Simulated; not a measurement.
Input file for the unnamed code:

Unnamed-code input:
```yaml
crystal:
  lattice:
    - [2.0246295538, 1.1689204179, 6.7399090908]
    - [-2.0246295538, 1.1689204179, 6.7399090908]
    - [0.0, -2.3378408358, 6.7399090908]
  atoms:
    - { symbol: La, position: [0.7418420689, 0.7418420689, 0.7418420689] }
    - { symbol: La, position: [0.2581579311, 0.2581579311, 0.2581579311] }
    - { symbol: O, position: [0.6227354676, 0.6227354676, 0.6227354676] }
    - { symbol: O, position: [0.3772645324, 0.3772645324, 0.3772645324] }
    - { symbol: F, position: [0.8706511768, 0.8706511768, 0.8706511768] }
    - { symbol: F, position: [0.1293488232, 0.1293488232, 0.1293488232] }
kpoints:
  mp_grid: { grid: [8, 8, 8] }
hamiltonian:
  xc: r2scan
  pseudopotentials: { paw: { folder: ./paw }, kind: paw }
scf:
  occupations: { method: gaussian, width: 0.01 }
relax:
  f_tol: 0.01
  max_steps: 60
  cell: { stress_tol: 0.015 }
output: { eigenvalues: true }
```

Output (shortened):

```
Relaxation: its limit of steps is 60 (relax.max_steps)
basis.fft_grid_basis auto: the FFT boxes are laid along the combinations [[1, 0, -1], [0, 1, -1], [0, 0, 1]] of the cell's own vectors, 4.049, 4.049 and 7.134 …
Pseudopotentials: kind: paw
Pseudopotential: La, paw, valence charge 11
Pseudopotential: O, paw, valence charge 6
Pseudopotential: F, paw, valence charge 7
Functional definition: r2SCAN
Crystal: 6 atoms, lattice volume = 95.705 Å³
Basis set: ecut = 500 eV, 2443 PW (Γ), FFT grids on a1−a3, a2−a3, a3, exchange–correlation on 120×120×216 points (64 copies of the dense FFT grid, shifted against one another)
Bands: 30, of which v1, the nominal top of the filled ones, is band 24 counted from 1 (23 counted from 0)
Symmetry: 12 space group operations
Space group: R-3m (ITA 166), of the structure as read, at distance tolerance 4.6e-5 Å
k-points: 65 of 512
PAW frozen core: La, regenerated for the run's functional
PAW frozen core: O, regenerated for the run's functional
PAW frozen core: F, regenerated for the run's functional
Initial density: superposition of atomic densities (chi_scale 0.1, normalization cell, long waves kept (reshape's long-wave potential 0.34 eV rms))
Initial wavefunctions: pseudopotential atomic-orbital guess
Eigensolver: davidson
Functional: x = r2scan, c = r2scan; τ floored in thin density (d = 2e-4 eV/Å³)
all-band conjugate gradients solve this SCF's bands
SCF 1 converged in 11 iterations: F = -15300.372319 eV  dr2 = 3.43e-9
relax step   1: F+E_penalty+E_count = -15300.37231870 eV  Δ(F+E_penalty+E_count) = +0.000e0 eV  max|allowed force component| = 7.032e-3 eV/Å  Δτ_max = 0.0000 Å  P = -0.016 GPa  Ω = 95.705 Å³  (11 SCF iters, dr2 threshold 1.00e-7 eV, accepted)
density extrapolation: transplant  |δρ|_rms = 5.139e-2 e/Å³  SAD shift = 3.460e-3 e/Å³
Crystal: 6 atoms, lattice volume = 95.672 Å³
Initial density: handed on by an earlier stage of this run
Initial wavefunctions: those handed on with the density
SCF 2 converged in 7 iterations: F = -15300.372265 eV  dr2 = 4.74e-10
relax step   2: F+E_penalty+E_count = -15300.37226455 eV  Δ(F+E_penalty+E_count) = +5.415e-5 eV  max|allowed force component| = 3.477e-2 eV/Å  Δτ_max = 0.0027 Å  P = +0.009 GPa  Ω = 95.672 Å³  energy of the carried Pulay correction = +2.020e-5 eV  (7 SCF …
density extrapolation: transplant  |δρ|_rms = 5.139e-2 e/Å³  SAD shift = 2.378e-3 e/Å³
Crystal: 6 atoms, lattice volume = 95.688 Å³
SCF 3 converged in 9 iterations: F = -15300.372337 eV  dr2 = 3.79e-13
relax step   3: F+E_penalty+E_count = -15300.37233743 eV  Δ(F+E_penalty+E_count) = -1.873e-5 eV  max|allowed force component| = 1.338e-3 eV/Å  Δτ_max = 0.0008 Å  P = +0.006 GPa  Ω = 95.688 Å³  energy of the carried Pulay correction = +1.051e-5 eV  (9 SCF iters, accepted)
Crystal: 6 atoms, lattice volume = 95.688 Å³
Initial wavefunctions: pseudopotential atomic-orbital guess (no wavefunctions were taken with the density)
SCF 4 converged in 4 iterations: F = -15300.372323 eV  dr2 = 2.65e-13
relax step   4: F+E_penalty+E_count = -15300.37232287 eV  Δ(F+E_penalty+E_count) = +1.456e-5 eV  max|allowed force component| = 1.336e-3 eV/Å  Δτ_max = 0.0000 Å  P = +0.006 GPa  Ω = 95.688 Å³  stress off target by 6.86e-3 GPa  SCF on the basis re-selected at …
SCF converged after 4 iterations
Stability not checked: this state was not tested for a lower state beside it, because too few of the mixer's solves of this state at the end of the SCF gave a …
Free energy (F): -15300.372323 eV
Harris-Foulkes:  -15300.372323 eV  (|F-HF|=9.09e-12)
Internal energy: -15300.372323 eV  (E = F + TS)
E sigma→0 (E₀):  -15300.372323 eV
Fermi energy:    10.283678 eV
--- Per-component energies (eV) ---
  E_band       = -124.741909
  E_kinetic    = 1112.697088
  E_local      = -2417.435782  (includes V_loc(G=0)·N_el)
  E_nonlocal   = 448.156547
  E_hartree    = 911.639458
  E_xc         = -569.049764
  E_vxc        = -749.533521  (∫ρ·V_xc dr)
  E_paw        = -11621.423672  (= ΣΔE_a)
  E_vpaw       = -387.717932  (= ΣTr[D̂ρ^β])
  E_aug_tail   = 0.001107  (compensation charges beyond the density's cutoff)
  E_vtau       = 45.811667  (kinetic-family band-sum trace: ∫τ·v_τ [+ j·A + Jᵃ·Aᵃ] dr)
  E_ewald      = -3164.967085
  E_core_change = 0.009780  (= ΣΔE_core)
  E_smearing   =  0.000000  (= −TS)
  E_closure    =  0.000000  (closes the sum)
  Σ components = -15300.372323   (vs F -15300.372323, Δ=0.00e0)
--- Forces (eV/Å), atoms counted from 1 ---
  atom   1  La     0.00000000     0.00000000     0.00080917
  atom   2  La     0.00000000     0.00000000    -0.00080917
  atom   3  O      0.00000000     0.00000000    -0.00003986
  atom   4  O      0.00000000     0.00000000     0.00003986
  atom   5  F      0.00000000     0.00000000     0.00133570
  atom   6  F      0.00000000     0.00000000    -0.00133570
  max |Σ_I F_I| component: 2.31e-18 eV/Å
--- Stress (GPa, compression-positive) ---
        0.005572       0.000000       0.000000
        0.000000       0.005572       0.000000
        0.000000       0.000000       0.006858
  P = ⅓ Tr σ = 0.0060 GPa (0.060 kbar)
  The stress holds the Pulay correction. Without it, at fixed plane waves, as pw.x and ABINIT print it: P = -0.0928 GPa
  The stress includes an estimate of the error left by incomplete SCF convergence (largest component 0.0000 GPa).
--- Band table (eV; the first three rows and the last of 65) ---
  k-point 0: bands = ["-22.7906", "-22.5936", "-15.5910", "-15.2461", "-9.3410", "-8.4213", "-5.8628", "-5.8628", "-5.6628", "-5.6628", "-5.6432", "-4.8668", "3.3097", "3.4649", "3.4649", "4.1165", "4.1165", "4.4513", "6.5473", "6.5550", "6.5550", "6.7224", …
  k-point 1: bands = ["-22.7659", "-22.5827", "-15.5927", "-15.2754", "-9.4258", "-8.6368", "-5.8959", "-5.7261", "-5.7018", "-5.6766", "-5.6075", "-4.7896", "3.3604", "3.5167", "3.5922", "4.2119", "4.2232", "4.3766", "6.4501", "6.5460", "6.5980", "6.7039", …
  k-point 2: bands = ["-22.7023", "-22.5594", "-15.5951", "-15.3502", "-9.6080", "-9.0717", "-5.9734", "-5.8381", "-5.7940", "-5.6552", "-5.2284", "-4.6087", "3.5329", "3.6348", "3.7644", "4.3286", "4.3776", "4.4198", "6.2043", "6.5744", "6.6550", "6.8780", …
  k-point 64: bands = ["-22.7333", "-22.6546", "-15.5765", "-15.2463", "-9.3692", "-8.4238", "-5.8189", "-5.8189", "-5.7102", "-5.7102", "-5.5117", "-5.0096", "3.5674", "3.5919", "3.5919", "4.0253", "4.0253", "4.4784", "6.2559", "6.5229", "6.5229", "6.6814", …
  band table: 30 of 30 bands, residual norms ≤ 1.0e-3 eV
--- Relaxed structure (3 steps of the walk, 2 accepted, 1 SCFs on fresh bases) ---
  F+E_penalty+E_count = -15300.37232287 eV   max|allowed force component| = 1.336e-3 eV/Å   (the final SCF, on the basis selected at the relaxed cell)
to start a new deck from the relaxed geometry:
  cell:  # Å, volume = 95.6880 Å³
    - [2.024298664994427, 1.168729379154732, 6.740898640196193]
    - [-2.024298664994427, 1.168729379154732, 6.740898640196193]
    - [0.0, -2.337458758309465, 6.740898640196193]
  atoms:
    - { symbol: La, position: [0.741849688625847, 0.741849688625847, 0.7418496886258469] }
    - { symbol: La, position: [0.25815031137415306, 0.25815031137415306, 0.25815031137415306] }
    - { symbol: O, position: [0.6227760888642337, 0.6227760888642337, 0.6227760888642337] }
    - { symbol: O, position: [0.37722391113576637, 0.37722391113576637, 0.37722391113576637] }
    - { symbol: F, position: [0.8706370432094319, 0.8706370432094319, 0.8706370432094319] }
    - { symbol: F, position: [0.12936295679056817, 0.12936295679056817, 0.12936295679056817] }
```

Cost: around 2.9 core-minutes (rough) on shared cores.

The workflow started from a Materials Project entry (that database holds measured and hypothetical structures alike); the Crystallography Open Database files this formula in space group No. 166, but the cells were not matched. Its standing as an ambient phase is unchecked. The cell was relaxed with r²SCAN under the symmetry of its start; whether a distortion lowers the energy is not shown. Scalar-relativistic: spin–orbit coupling is off unless named, which matters more the heavier the elements.

Potentials: the earlier of the program's two PAW sets. The files were generated under PBE; for other functionals the program regenerates the frozen cores, and for LDA and PBEsol the local potential too.

The unnamed code is a plane-wave DFT program.
